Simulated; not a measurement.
Each is relaxed and computed with r²SCAN (plane waves, PAW). Which is the only metal?
(A) SiGe, Pmma (Si on 2e, Ge on 2f)
(B) Cu2SiTe3, Cc (Pearson symbol mS24)
(C) AlN, wurtzite
(D) Y2AlSi2, Immm (Y on 4j, Al on 2a, Si on 4h)

D, Y2AlSi2, Immm (Y on 4j, Al on 2a, Si on 4h). Y2AlSi2: metal; AlN: gap 4.87 eV (direct); Cu2SiTe3: gap 0.40 eV (indirect); SiGe: gap 0.58 eV (indirect). Typed or built starts, not in the databases checked: SiGe, Pmma (Si on 2e, Ge on 2f). Standing as an ambient phase not checked: Y2AlSi2, Immm (Y on 4j, Al on 2a, Si on 4h); Cu2SiTe3, Cc (Pearson symbol mS24). Perhaps ordered models of mixed-site phases: Cu2SiTe3, Cc (Pearson symbol mS24). All cells were relaxed under the symmetry of their starts (and spin orders); stability against distortions was not tested throughout. Rows with no word on spin ran without spin polarisation. Spin–orbit coupling is left out wherever it is not named.

Potentials: the earlier of the program's two PAW sets. The files were generated under PBE; for other functionals the program regenerates the frozen cores, and for LDA and PBEsol the local potential too.
